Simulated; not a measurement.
Polymorphs of ZrO$_{2}$, each relaxed with PBEsol in a plane-wave PAW code:

A: P4_2/nmc
a = b = 3.584 Å, c = 5.177 Å, α = β = γ = 90.00°

```csv
atom,site,symmetry,x,y,z
Zr,2a,-4m2,0.0000,0.0000,0.0000
O,4d,2mm.,0.0000,0.5000,0.2015
```

B: fluorite (Fm-3m)
a = 5.0640 Å, b = 5.0640 Å, c = 5.0640 Å, α = 90.00°, β = 90.00°, γ = 90.00°

| atom | site | symmetry | x | y | z |
|---|---|---|---|---|---|
| Zr | 4a | m-3m | 0.0000 | 0.0000 | 0.0000 |
| O | 8c | -43m | 0.2500 | 0.2500 | 0.2500 |

C: Pnma
a = 7.646 Å, b = 3.425 Å, c = 5.394 Å, α = 90.00°, β = 90.00°, γ = 90.00°

| atom | site | symmetry | x | y | z |
|---|---|---|---|---|---|
| Zr | 4c | .m. | 0.3302 | 0.2500 | 0.3568 |
| O | 4c | .m. | 0.1100 | 0.2500 | 0.1089 |
| O | 4c | .m. | 0.1427 | 0.2500 | 0.6306 |

Q: Rank these by energy per atom at 0 K (lowest first), as PBEsol gives it.

A: C (+0 meV/atom), A (+5 meV/atom), B (+26 meV/atom)

Q: Give each one's gap.

A: A 4.00 eV; B 3.33 eV; C 4.14 eV.

Not the usual ambient phase: A; B; C. All cells were relaxed under the symmetry of their starts (and spin orders); stability against distortions was not tested throughout. Rows with no word on spin ran without spin polarisation. Spin–orbit coupling is left out wherever it is not named.

Energies hold the estimated change up to a 700 eV cutoff; steps of a few meV lie near the error of the meshes.

Potentials: the later of the program's two PAW sets.
